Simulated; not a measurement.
SiOs:
```yaml
crystal:
  lattice:
    - [2.93544, 0.00000, 0.00000]
    - [0.00000, 2.93544, 0.00000]
    - [0.00000, 0.00000, 2.93544]
  atoms:
    - { symbol: Si, position: [0.50000, 0.50000, 0.50000] }
    - { symbol: Os, position: [0.00000, 0.00000, 0.00000] }
```

Relaxed with r²SCAN. Special points in fractions of this cell's reciprocal vectors: Γ (0.000, 0.000, 0.000); X (0.000, 0.500, 0.000); M (0.500, 0.500, 0.000); R (0.500, 0.500, 0.500).

### Question
List the band energies nearest the Fermi level at these points for DFT-r²SCAN with spin–orbit coupling with PAW potentials.

### Answer
In eV from the Fermi level; about four levels below and three above (degenerate sets whole), none deeper than 8.9 eV; points with the same levels are listed once.

| k | below | above |
|---|---|---|
| Γ | -0.80 -0.80 -0.80 -0.80 -0.11 -0.11 | 1.82 1.82 2.64 2.64 2.64 2.64 |
| X | -3.52 -3.52 -0.08 -0.08 | 1.95 1.95 5.20 5.20 |
| M | -2.84 -2.84 -2.51 -2.51 | 1.66 1.66 4.11 4.11 |
| R | -7.89 -7.89 -3.40 -3.40 | 0.93 0.93 1.82 1.82 1.82 1.82 |

Space group Pm-3m (CsCl type). The workflow started from a Materials Project entry (that database holds measured and hypothetical structures alike); the Crystallography Open Database copy checked does not list it. COD files the formula under space group No. 198. Its standing as an ambient phase is unchecked. Symmetry was held in the r²SCAN relaxation; its stability against distortions is not shown here. The run is not spin-polarised.

Potentials: the later of the program's two PAW sets.
